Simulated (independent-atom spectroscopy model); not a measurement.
X-ray reflectivity of TiN / SrTiO₃

Model calculation of the specular X-ray reflectivity by Parratt recursion with Névot-Croce roughness and Henke factors; no beam divergence or background; θ is the grazing angle of incidence, not 2θ. Photon energy 8047.8 eV; layers from the top.

```
 layer  density (g/cm³)  thickness (nm)  roughness of its top (nm)
   TiN             4.83            34.3                       0.68
SrTiO₃             5.12       substrate                       0.38
```

(θ (°), log₁₀ R): (0.080, -0.02), (0.110, -0.02), (0.140, -0.03), (0.170, -0.04), (0.200, -0.05), (0.230, -0.06), (0.260, -0.09), (0.290, -0.15), (0.320, -0.49), (0.350, -0.92), (0.380, -1.17), (0.410, -1.39), (0.440, -1.62), (0.470, -1.75), (0.500, -1.90), (0.530, -2.08), (0.560, -2.19), (0.590, -2.28), (0.620, -2.43), (0.650, -2.56), (0.680, -2.63), (0.710, -2.71), (0.740, -2.85), (0.770, -2.95), (0.800, -3.00), (0.830, -3.08), (0.860, -3.21), (0.890, -3.31), (0.920, -3.35), (0.950, -3.42), (0.980, -3.54), (1.010, -3.64), (1.040, -3.67), (1.070, -3.73), (1.100, -3.85), (1.130, -3.95), (1.160, -3.98), (1.190, -4.03), (1.220, -4.14), (1.250, -4.26)

The reflectivity stays below one half from 0.32° on. Away from its ends the grid shows no minima deeper than 0.02 in log₁₀ R, and log₁₀ R is -4.3 at 1.25°.
